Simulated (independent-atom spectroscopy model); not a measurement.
## X-ray fluorescence of AgPbF₆

Material: AgPbF₆, density 5.868 g/cm³ (from a DFT-relaxed cell). Calculated with the Sherman equation for a thick sample under monochromatic light: primary fluorescence only, ideal detector. Only a fixed set of main lines is modelled (Kα, Kβ; from Sc Lℓ, Lη, Lα, Lβ1-4,6,15, Lγ1-3; from Gd Mα and Mβ, which are rough), and Siegbahn partners within 80 eV are merged at their weighted mean. Lines under 1 keV or 0.3 % are left out.

Input settings:

```yaml
task: "xrf"
elements: ["Ag", "Pb", "F"]
counts: [1, 1, 6]
density: 5.868   # g/cm^3
photon_energy: 8.048   # keV
incidence_angle: 45   # deg
take_off_angle: 45   # deg
```

Conditions: 8.048 keV photons, incidence 45°, take-off 45° from the surface.

```
energy (keV)  assignment  relative intensity  depth (μm)
       2.347    Pb Mα1,2               100.0         1.2
       2.444       Pb Mβ                62.0         1.3
       2.634       Ag Lℓ                 2.2        0.75
       2.806       Ag Lη                0.83        0.83
       2.984    Ag Lα1,2                72.1        0.90
       3.151      Ag Lβ1                31.2        0.92
       3.223    Ag Lβ3,4                 9.7        0.96
       3.256      Ag Lβ6                0.55        0.98
       3.348   Ag Lβ2,15                 7.6         1.0
       3.520      Ag Lγ1                 3.1        0.97
       3.747    Ag Lγ2,3                 1.8        0.99
```

The depth is the 1/e sampling depth of each line in this geometry.

No peak is listed for F: its lines are not excited, lie outside the range or fall under the cut.
